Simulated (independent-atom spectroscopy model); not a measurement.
**Co₃W: electron backscattering and penetration**

Material: Co₃W, density 12.808 g/cm³ (from a cell in the Crystallography Open Database). Simulated by single-scattering Monte Carlo in a thick homogeneous target (6000 tracks per energy, so values carry statistical noise): Dirac partial-wave elastic cross sections of free atoms and continuous slowing down by the Joy-Luo formula, without straggling or secondary electrons. Tracks are followed down to 3 % of the beam energy or 100 eV, whichever is larger.

Input settings:

```yaml
task: "sem"
elements: ["Co", "W"]
counts: [3, 1]
density: 12.808   # g/cm^3
beam_energy: [3, 20, 50]   # keV
tilt: 70   # deg
```

Beam tilt 70° from the normal.

| beam (keV) | backscatter coefficient | mean exit energy / beam energy | depth holding 99 % of tracks (nm) | median deposition depth (nm) | radius holding 90 % of exits (nm) |
| --- | --- | --- | --- | --- | --- |
| 3 | 0.60 | 0.79 | 35 | 7.4 | 21 |
| 20 | 0.64 | 0.83 | 640 | 170 | 370 |
| 50 | 0.66 | 0.85 | 3000 | 760 | 1600 |

Run: 1.3 s of CPU time on 1 thread of Intel(R) Xeon(R) Processor @ 2.60GHz (shared host), peak memory 0.87 GiB.
